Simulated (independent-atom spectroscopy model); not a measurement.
## Photoelectron survey of Cs₃HSe₂O₈

Material: Cs₃HSe₂O₈, density 4.195 g/cm³ (from a cell in the Crystallography Open Database). Simulated without chemical shifts from Dirac-Slater cross sections, dipole angular factors and TPP-2M paths; analyser transmission is flat. The TPP-2M gap parameter is set to 0, which shortens the paths if the solid is an insulator. Listed are full shells bound by more than 14 eV, with kinetic energy above 150 eV and area above 1 % of the strongest (a doublet is listed only if both partners pass the cuts on binding and kinetic energy, and then whole if its stronger partner passes 1 %); Auger lines and the 2s levels of N, O and F are left out, and shallow levels are bands in real solids.

Input settings:

```yaml
task: "xps"
elements: ["Cs", "H", "Se", "O"]
counts: [3, 1, 2, 8]
density: 4.195   # g/cm^3
photon_energy: 1486.7   # eV
source_analyser_angle: 54.7   # deg
valence_electrons: 64
tpp_gap_parameter: 0.0   # eV
```

Conditions: photon energy 1486.7 eV, 54.7° between source and analyser.

| binding energy (eV) | assignment | relative intensity |
| --- | --- | --- |
| 22.7 | Cs 5s | 1.3 |
| 54.6 | Se 3d5/2 | 6.2 |
| 55.5 | Se 3d3/2 | 4.3 |
| 77.5 | Cs 4d5/2 | 21.1 |
| 79.8 | Cs 4d3/2 | 14.7 |
| 160.7 | Se 3p3/2 | 13.0 |
| 161.3 | Cs 4p3/2 | 16.6 |
| 166.5 | Se 3p1/2 | 6.7 |
| 172.4 | Cs 4p1/2 | 8.2 |
| 229.6 | Se 3s | 6.0 |
| 232.3 | Cs 4s | 6.7 |
| 532.0 | O 1s | 39.2 |
| 726.6 | Cs 3d5/2 | 100.0 |
| 740.5 | Cs 3d3/2 | 68.2 |
| 1003.0 | Cs 3p3/2 | 35.8 |
| 1071.0 | Cs 3p1/2 | 15.0 |
| 1211.0 | Cs 3s | 8.0 |

No peak is listed for H: its lines are not excited, lie outside the range or fall under the cut.
